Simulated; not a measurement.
Input:

Input:
```yaml
crystal:
  lattice:
    - [0.0, 2.75355, 2.75355]
    - [2.75355, 0.0, 2.75355]
    - [2.75355, 2.75355, 0.0]
  atoms:
    - { symbol: Sb, position: [0.0, 0.0, 0.0] }
    - { symbol: Ga, position: [0.5, 0.5, 0.5] }
kpoints:
  mp_grid: { grid: [8, 8, 8] }
hamiltonian:
  xc: r2scan
  pseudopotentials: { kind: paw }
scf:
  occupations: { method: gaussian, width: 0.05 }
relax:
  f_tol: 0.02
  max_steps: 150
  cell: {}
output: { eigenvalues: true }
```

Output (shortened):

```
Pseudopotential: Sb, paw, valence charge 15
Pseudopotential: Ga, paw, valence charge 13
Functional definition: r2SCAN
Crystal: 2 atoms, lattice volume = 41.755 Å³
Basis set: ecut = 500 eV, 1067 PW (Γ), exchange–correlation on 120×120×120 points (64 copies of the dense FFT grid, shifted against one another)
Bands: 18, of which v1, the nominal top of the filled ones, is band 14 counted from 1 (13 counted from 0)
Symmetry: 48 space group operations
Space group: Fm-3m (ITA 225), of the structure as read, at distance tolerance 3.5e-5 Å
k-points: 29 of 512
SCF iter   1: F=—  HF=-10289.095720 eV  |F-HF|=—  |Δ(HF+E_count)|=         —  Δρ=6.91e-3  dr2=1.02e-2  dr2_τ=2.48e-3  ethr=1.77e-3  ⟨swp⟩=5.8  Hψ=2563  notcnv=0
preconditioner: auto → none
SCF iter   2: F=—  HF=-10289.123880 eV  |F-HF|=—  |Δ(HF+E_count)|=   2.82e-2  Δρ=2.00e-3  dr2=1.22e-3  dr2_τ=3.52e-5  ethr=3.64e-5  ⟨swp⟩=2.0  Hψ=1126  notcnv=0  defer=5
SCF iter   3: F=—  HF=-10289.123312 eV  |F-HF|=—  |Δ(HF+E_count)|=   5.68e-4  Δρ=1.24e-3  dr2=1.94e-4  dr2_τ=5.54e-6  ethr=4.36e-6  ⟨swp⟩=2.0  Hψ=824  notcnv=0  defer=5
SCF iter   4: F=—  HF=-10289.123512 eV  |F-HF|=—  |Δ(HF+E_count)|=   1.99e-4  Δρ=2.20e-4  dr2=6.40e-6  dr2_τ=1.06e-6  ethr=6.94e-7  ⟨swp⟩=2.0  Hψ=628  notcnv=0  defer=5
SCF iter   5: F=—  HF=-10289.123512 eV  |F-HF|=—  |Δ(HF+E_count)|=   5.26e-7  Δρ=3.51e-5  dr2=5.53e-7  dr2_τ=1.15e-8  ethr=2.29e-8  ⟨swp⟩=2.0  Hψ=909  notcnv=0  defer=5
SCF iter   6: F=—  HF=-10289.123512 eV  |F-HF|=—  |Δ(HF+E_count)|=   2.13e-7  Δρ=2.40e-5  dr2=2.34e-7  dr2_τ=4.47e-9  ethr=3.57e-10  ⟨swp⟩=5.7  Hψ=2237  notcnv=0
SCF iter   7: F=-10289.123512 eV  HF=-10289.123512 eV  |F-HF|=4.02e-8  |Δ(HF+E_count)|=   1.20e-7  Δρ=1.34e-5  dr2=7.79e-8  dr2_τ=1.63e-9  ethr=3.57e-10  ⟨swp⟩=6.1  Hψ=2363  notcnv=0
SCF 1 converged in 7 iterations: F = -10289.123512 eV  dr2 = 7.79e-8
relax step   1: F+E_penalty+E_count = -10289.12351245 eV  Δ(F+E_penalty+E_count) = +0.000e0 eV  max|allowed force component| = 0.0 eV/Å  Δτ_max = 0.0000 Å  P = +10.868 GPa  Ω = 41.755 Å³  (7 SCF iters, dr2 threshold 1.00e-7 eV, accepted)
Crystal: 2 atoms, lattice volume = 48.164 Å³
Basis set: ecut = 500 eV, 1243 PW (Γ), exchange–correlation on 120×120×120 points (64 copies of the dense FFT grid, shifted against one another)
iter 1 solved again at ethr=2.90e-5 eV; its pass at ethr=3.10e-3 eV (dr2=8.12e-3 eV) is discarded
SCF iter   1: F=—  HF=-10288.924412 eV  |F-HF|=—  |Δ(HF+E_count)|=         —  Δρ=3.85e-3  dr2=8.34e-3  dr2_τ=9.09e-2  ethr=2.90e-5  ⟨swp⟩=2.0  Hψ=4239  notcnv=0
preconditioner: auto → none
SCF iter   2: F=—  HF=-10289.290087 eV  |F-HF|=—  |Δ(HF+E_count)|=   3.66e-1  Δρ=2.30e-3  dr2=2.14e-3  dr2_τ=3.59e-5  ethr=2.90e-5  ⟨swp⟩=3.0  Hψ=1175  notcnv=0
SCF iter   3: F=—  HF=-10289.290466 eV  |F-HF|=—  |Δ(HF+E_count)|=   3.79e-4  Δρ=1.23e-3  dr2=4.27e-4  dr2_τ=6.81e-6  ethr=7.63e-6  ⟨swp⟩=2.3  Hψ=712  notcnv=0
SCF iter   4: F=—  HF=-10289.290764 eV  |F-HF|=—  |Δ(HF+E_count)|=   2.98e-4  Δρ=3.85e-4  dr2=4.36e-5  dr2_τ=1.13e-6  ethr=1.52e-6  ⟨swp⟩=2.0  Hψ=775  notcnv=0
SCF iter   5: F=—  HF=-10289.290742 eV  |F-HF|=—  |Δ(HF+E_count)|=   2.23e-5  Δρ=6.11e-5  dr2=1.95e-6  dr2_τ=9.99e-8  ethr=1.56e-7  ⟨swp⟩=2.4  Hψ=850  notcnv=0
SCF iter   6: F=—  HF=-10289.290742 eV  |F-HF|=—  |Δ(HF+E_count)|=   3.12e-7  Δρ=3.20e-5  dr2=5.88e-7  dr2_τ=4.23e-9  ethr=6.95e-9  ⟨swp⟩=2.4  Hψ=922  notcnv=0
SCF iter   7: F=-10289.290742 eV  HF=-10289.290742 eV  |F-HF|=3.93e-9  |Δ(HF+E_count)|=   3.91e-8  Δρ=9.24e-6  dr2=3.14e-8  dr2_τ=1.90e-10  ethr=7.14e-10  ⟨swp⟩=6.9  Hψ=2606  notcnv=0
SCF 2 converged in 7 iterations: F = -10289.290742 eV  dr2 = 3.14e-8
relax step   2: F+E_penalty+E_count = -10289.29074196 eV  Δ(F+E_penalty+E_count) = -1.672e-1 eV  max|allowed force component| = 0.0 eV/Å  Δτ_max = 0.0000 Å  P = -0.969 GPa  Ω = 48.164 Å³  energy of the carried Pulay correction = -1.393e-3 eV  (7 SCF iters, …
Crystal: 2 atoms, lattice volume = 47.567 Å³
iter 1 solved again at ethr=2.18e-7 eV; its pass at ethr=3.10e-3 eV (dr2=6.10e-5 eV) is discarded
SCF iter   1: F=—  HF=-10289.291000 eV  |F-HF|=—  |Δ(HF+E_count)|=         —  Δρ=2.90e-4  dr2=6.07e-5  dr2_τ=6.20e-4  ethr=2.18e-7  ⟨swp⟩=3.0  Hψ=3582  notcnv=0
preconditioner: auto → none
SCF iter   2: F=—  HF=-10289.293073 eV  |F-HF|=—  |Δ(HF+E_count)|=   2.07e-3  Δρ=2.06e-4  dr2=1.85e-5  dr2_τ=3.22e-7  ethr=2.17e-7  ⟨swp⟩=2.4  Hψ=939  notcnv=0
SCF iter   3: F=—  HF=-10289.293075 eV  |F-HF|=—  |Δ(HF+E_count)|=   1.38e-6  Δρ=1.29e-4  dr2=4.85e-6  dr2_τ=6.84e-8  ethr=6.61e-8  ⟨swp⟩=2.0  Hψ=761  notcnv=0
SCF iter   4: F=—  HF=-10289.293078 eV  |F-HF|=—  |Δ(HF+E_count)|=   3.27e-6  Δρ=4.52e-5  dr2=4.10e-7  dr2_τ=1.63e-8  ethr=1.73e-8  ⟨swp⟩=2.0  Hψ=777  notcnv=0
SCF iter   5: F=-10289.293078 eV  HF=-10289.293078 eV  |F-HF|=2.93e-8  |Δ(HF+E_count)|=   3.38e-7  Δρ=1.15e-5  dr2=7.38e-8  dr2_τ=1.25e-9  ethr=7.14e-10  ⟨swp⟩=7.1  Hψ=2761  notcnv=0
SCF 3 converged in 5 iterations: F = -10289.293078 eV  dr2 = 7.38e-8
relax step   3: F+E_penalty+E_count = -10289.29307764 eV  Δ(F+E_penalty+E_count) = -2.336e-3 eV  max|allowed force component| = 0.0 eV/Å  Δτ_max = 0.0000 Å  P = -0.210 GPa  Ω = 47.567 Å³  energy of the carried Pulay correction = -1.272e-3 eV  (5 SCF iters, …
Crystal: 2 atoms, lattice volume = 47.415 Å³
iter 1 solved again at ethr=1.88e-8 eV; its pass at ethr=3.10e-3 eV (dr2=5.26e-6 eV) is discarded
SCF iter   1: F=—  HF=-10289.293075 eV  |F-HF|=—  |Δ(HF+E_count)|=         —  Δρ=8.06e-5  dr2=4.93e-6  dr2_τ=4.10e-5  ethr=1.88e-8  ⟨swp⟩=3.0  Hψ=3467  notcnv=0
preconditioner: auto → none
SCF iter   2: F=—  HF=-10289.293212 eV  |F-HF|=—  |Δ(HF+E_count)|=   1.37e-4  Δρ=4.94e-5  dr2=1.12e-6  dr2_τ=2.30e-8  ethr=1.76e-8  ⟨swp⟩=2.2  Hψ=929  notcnv=0
SCF iter   3: F=—  HF=-10289.293212 eV  |F-HF|=—  |Δ(HF+E_count)|=   1.53e-8  Δρ=2.97e-5  dr2=2.69e-7  dr2_τ=3.94e-9  ethr=4.00e-9  ⟨swp⟩=2.0  Hψ=763  notcnv=0
SCF iter   4: F=-10289.293212 eV  HF=-10289.293212 eV  |F-HF|=3.18e-8  |Δ(HF+E_count)|=   1.79e-7  Δρ=8.56e-6  dr2=1.67e-8  dr2_τ=8.74e-10  ethr=3.95e-10  ⟨swp⟩=7.0  Hψ=2701  notcnv=0
SCF 4 converged in 4 iterations: F = -10289.293212 eV  dr2 = 1.67e-8
relax step   4: F+E_penalty+E_count = -10289.29321222 eV  Δ(F+E_penalty+E_count) = -1.346e-4 eV  max|allowed force component| = 0.0 eV/Å  Δτ_max = 0.0000 Å  P = -0.007 GPa  Ω = 47.415 Å³  energy of the carried Pulay correction = -1.241e-3 eV  (4 SCF iters, …
Crystal: 2 atoms, lattice volume = 47.415 Å³
iter 1 solved again at ethr=1.84e-7 eV; its pass at ethr=3.10e-3 eV (dr2=5.15e-5 eV) is discarded
SCF iter   1: F=—  HF=-10289.294596 eV  |F-HF|=—  |Δ(HF+E_count)|=         —  Δρ=3.57e-4  dr2=4.88e-6  dr2_τ=4.70e-6  ethr=1.84e-7  ⟨swp⟩=3.1  Hψ=3932  notcnv=0
preconditioner: auto → none
SCF iter   2: F=—  HF=-10289.294845 eV  |F-HF|=—  |Δ(HF+E_count)|=   2.49e-4  Δρ=1.98e-4  dr2=3.05e-6  dr2_τ=2.45e-6  ethr=1.74e-8  ⟨swp⟩=2.0  Hψ=777  notcnv=0
SCF iter   3: F=—  HF=-10289.294926 eV  |F-HF|=—  |Δ(HF+E_count)|=   8.07e-5  Δρ=4.25e-5  dr2=4.16e-7  dr2_τ=1.30e-7  ethr=1.09e-8  ⟨swp⟩=2.0  Hψ=777  notcnv=0
SCF iter   4: F=—  HF=-10289.294930 eV  |F-HF|=—  |Δ(HF+E_count)|=   4.31e-6  Δρ=1.25e-5  dr2=2.13e-8  dr2_τ=5.72e-9  ethr=1.49e-9  ⟨swp⟩=2.0  Hψ=776  notcnv=0
SCF iter   5: F=—  HF=-10289.294930 eV  |F-HF|=—  |Δ(HF+E_count)|=   2.36e-7  Δρ=2.73e-6  dr2=1.64e-9  dr2_τ=2.73e-10  ethr=7.60e-11  ⟨swp⟩=2.9  Hψ=934  notcnv=0
SCF iter   6: F=—  HF=-10289.294930 eV  |F-HF|=—  |Δ(HF+E_count)|=   8.17e-9  Δρ=5.47e-7  dr2=9.77e-11  dr2_τ=8.43e-12  ethr=5.87e-12  ⟨swp⟩=2.0  Hψ=879  notcnv=0
SCF iter   7: F=-10289.294930 eV  HF=-10289.294930 eV  |F-HF|=1.27e-11  |Δ(HF+E_count)|=  2.78e-10  Δρ=2.09e-7  dr2=1.35e-11  dr2_τ=3.88e-13  ethr=1.00e-12  ⟨swp⟩=6.1  Hψ=2207  notcnv=0
SCF 5 converged in 7 iterations: F = -10289.294930 eV  dr2 = 1.35e-11
relax step   5: F+E_penalty+E_count = -10289.29493025 eV  Δ(F+E_penalty+E_count) = -1.718e-3 eV  max|allowed force component| = 0.0 eV/Å  Δτ_max = 0.0000 Å  P = +0.018 GPa  Ω = 47.415 Å³  stress off target by 1.78e-2 GPa  SCF on the basis re-selected at this …
basis re-selected at this cell: Δ(F+E_penalty+E_count) = -1.718e-3 eV, ΔP = +0.025 GPa vs the last step
the relaxation is at rest under the 48 symmetry operations that the run kept from its start: a minimum is not shown …
SCF converged after 7 iterations
Free energy (F): -10289.294930 eV
Harris-Foulkes:  -10289.294930 eV  (|F-HF|=1.27e-11)
Internal energy: -10289.294049 eV  (E = F + TS)
E sigma→0 (E₀):  -10289.294489 eV
Entropy (-TS):   -0.000882 eV (-0.441 meV/atom)
Fermi energy:    9.803460 eV
--- Per-component energies (eV) ---
  E_band       = -211.889894
  E_kinetic    = 320.837559
  E_local      = -3376.549660  (includes V_loc(G=0)·N_el)
  E_nonlocal   = 788.287129
  E_hartree    = 1567.957102
  E_xc         = -189.584681
  E_vxc        = -162.227835  (∫ρ·V_xc dr)
  E_paw        = -6603.812800  (= ΣΔE_a)
  E_vpaw       = -928.309666  (= ΣTr[D̂ρ^β])
  E_aug_tail   = -0.000044  (compensation charges beyond the density's cutoff)
  E_vtau       = 10.158515  (kinetic-family band-sum trace: ∫τ·v_τ [+ j·A + Jᵃ·Aᵃ] dr)
  E_ewald      = -2796.281621
  E_core_change = -0.147033  (= ΣΔE_core)
  E_smearing   = -0.000882  (= −TS)
  E_closure    = 0.000000  (closes the sum)
  Σ components = -10289.294930   (vs F -10289.294930, Δ=0.00e0)
  [band-id]    e_kinetic+e_local+e_nonlocal+2·e_hartree+e_vxc+e_vpaw+e_augmentation_tail+e_vtau = -211.889798   (vs E_band -211.889894, Δ=9.66e-5)
--- Forces (eV/Å), atoms counted from 1 ---
  atom   1  Sb     0.00000000     0.00000000     0.00000000
  atom   2  Ga     0.00000000     0.00000000     0.00000000
  max |Σ_I F_I| component: 0.0 eV/Å
--- Stress (GPa, compression-positive) ---
        0.017841       0.000000       0.000000
        0.000000       0.017841       0.000000
        0.000000       0.000000       0.017841
  P = ⅓ Tr σ = 0.0178 GPa (0.178 kbar)
--- Band table (eV; the first three rows and the last of 29) ---
  k-point 0: bands = ["-19.7186", "-19.7186", "-19.7038", "-19.7038", "-19.7038", "-5.4069", "-5.4069", "-5.3846", "-5.3846", "-5.3846", "-2.5622", "10.0104", "10.0104", "10.0104", "10.2675", "16.5597", "16.5597", "16.5597"]
  k-point 1: bands = ["-19.7185", "-19.7185", "-19.7033", "-19.7027", "-19.7027", "-5.4105", "-5.4105", "-5.3850", "-5.3828", "-5.3828", "-2.3512", "7.7926", "10.0086", "10.0086", "11.9096", "15.4677", "15.4677", "15.8741"]
  k-point 2: bands = ["-19.7186", "-19.7186", "-19.7023", "-19.6997", "-19.6997", "-5.4200", "-5.4200", "-5.3864", "-5.3775", "-5.3775", "-1.7290", "5.4062", "10.0611", "10.0611", "12.6158", "13.9172", "13.9172", "14.7868"]
  k-point 28: bands = ["-19.7229", "-19.7150", "-19.6992", "-19.6992", "-19.6901", "-5.4778", "-5.4179", "-5.3797", "-5.3797", "-5.3591", "1.0547", "3.8521", "5.6215", "5.6215", "12.2446", "13.4868", "17.2221", "17.2221"]
--- Relaxed structure (4 steps of the walk, 4 accepted, 1 SCFs on fresh bases) ---
  F+E_penalty+E_count = -10289.29493025 eV   max|allowed force component| = 0.0 eV/Å   (the final SCF, on the basis selected at the relaxed cell)
  cell:  # Å, volume = 47.4147 Å³
    - [0.0, 2.8727276625086913, 2.8727276625086913]
    - [2.8727276625086913, 0.0, 2.8727276625086913]
    - [2.8727276625086913, 2.8727276625086913, 0.0]
  atoms:
    - { symbol: Sb, position: [0.0, 0.0, 0.0] }
    - { symbol: Ga, position: [0.5, 0.5, 0.5] }
```

Cost: very roughly 20 core-seconds on shared cores.

The start of the workflow was typed in or built on a structure type; neither database checked (COD, Materials Project) lists it. It is not the phase usual at ambient conditions (space group No. 216). The r²SCAN relaxation kept the symmetry of its start; whether a distortion lowers the energy is not shown. Scalar-relativistic: spin–orbit coupling is off unless named, which matters more the heavier the elements.

Potentials: the later of the program's two PAW sets.

The program is a plane-wave DFT code.
